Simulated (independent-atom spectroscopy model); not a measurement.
**V₂Se₉: electron backscattering and penetration**

Material: V₂Se₉, density 4.718 g/cm³ (from a DFT-relaxed cell). Simulated by single-scattering Monte Carlo in a thick homogeneous target (6000 tracks per energy, so values carry statistical noise): Dirac partial-wave elastic cross sections of free atoms and continuous slowing down by the Joy-Luo formula, without straggling or secondary electrons. Tracks are followed down to 3 % of the beam energy or 100 eV, whichever is larger.

Beam tilt 70° from the normal.

| beam (keV) | backscatter coefficient | mean exit energy / beam energy | depth holding 99 % of tracks (nm) | median deposition depth (nm) | radius holding 90 % of exits (nm) |
| --- | --- | --- | --- | --- | --- |
| 5 | 0.59 | 0.80 | 190 | 43 | 110 |
| 7 | 0.58 | 0.81 | 320 | 78 | 190 |
| 25 | 0.60 | 0.83 | 2600 | 680 | 1500 |

Run: 0.83 s of CPU time on 1 thread of Intel(R) Xeon(R) Processor @ 2.60GHz (shared host), peak memory 0.87 GiB.
